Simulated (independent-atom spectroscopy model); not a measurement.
# Microprobe k-ratios of LuFe₂Si₂

Material: LuFe₂Si₂, density 7.934 g/cm³ (from a DFT-relaxed cell). k-ratios are calculated against notional pure-element standards by Monte Carlo with 8000 tracks; absorption is included, secondary fluorescence is not, and H to Be give no line.

Beam 20 keV at normal incidence, take-off angle 52.5°.

```
 line  mass share (%)  k-ratio  k / mass fraction  escaping fraction  mean depth (nm)
Lu Lα            51.0    0.436               0.85               0.95              270
Fe Kα            32.6    0.338               1.04               0.95              290
Si Kα            16.4   0.0980               0.60               0.45              360
```

Run: 0.76 s of CPU time on 1 thread of Intel(R) Xeon(R) Processor @ 2.60GHz (shared host), peak memory 0.87 GiB. The time includes the standards where they had not yet been cached.
